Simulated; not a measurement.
Ga:
```yaml
crystal:
  lattice:
    - [2.70077, 0.00000, 0.00000]
    - [0.00000, 3.25995, 0.00000]
    - [-1.34160, 0.00000, 3.92908]
  atoms:
    - { symbol: Ga, position: [0.86178, 0.25000, 0.23283] }
    - { symbol: Ga, position: [0.13822, 0.75000, 0.76717] }
```

Relaxed with LDA. Special points in fractions of this cell's reciprocal vectors: Γ (0.000, 0.000, 0.000); Z (0.000, 0.500, 0.000); D (0.000, 0.500, 0.500); B (0.000, 0.000, 0.500); A (-0.500, 0.000, 0.500); E (-0.500, 0.500, 0.500); C2 (-0.500, 0.500, 0.000); Y2 (-0.500, 0.000, 0.000).

Question: List the band energies nearest the Fermi level at these points for plane-wave PAW LDA.

Answer: In eV from the Fermi level; about four levels below and three above (degenerate sets whole), none deeper than 8.9 eV; points with the same levels are listed once.

```json
[
 {"k": "Γ", "below": "-2.30 -1.56", "above": "1.50 5.52 9.94"},
 {"k": "Z", "below": "-8.23 -8.23", "above": "1.64 1.64 2.61 2.61"},
 {"k": "D", "below": "-6.31 -6.31 -4.73 -4.73", "above": "11.41 11.41 12.35 12.35"},
 {"k": "B", "below": "–", "above": "3.87 4.81 6.07"},
 {"k": "A", "below": "-6.29 -5.41 -1.60", "above": "0.10 6.18 6.73"},
 {"k": "E", "below": "-2.94 -2.94 -1.78 -1.78", "above": "2.05 2.05 4.57 4.57"},
 {"k": "C2", "below": "-2.93 -2.93 -1.83 -1.83", "above": "2.03 2.03 4.71 4.71"},
 {"k": "Y2", "below": "-6.28 -5.47 -1.53", "above": "0.13 6.25 6.78"}
]
```

Space group P2_1/m. The first step of the workflow began from a Materials Project structure, measured or hypothetical; the Crystallography Open Database files this formula in space group No. 63, but the cells were not matched. It is not the phase usual at ambient conditions (space group No. 64). The cell lies within 0.08 Å of space group Cmcm, so the lower symmetry may be a remainder of the relaxation. Symmetry was held in the LDA relaxation; of distortions, only those at the zone centre were tested. Scalar-relativistic: spin–orbit coupling is off unless named, which matters more the heavier the elements.

Potentials: the earlier of the program's two PAW sets. The files were generated under PBE; for other functionals the program regenerates the frozen cores, and for LDA and PBEsol the local potential too.
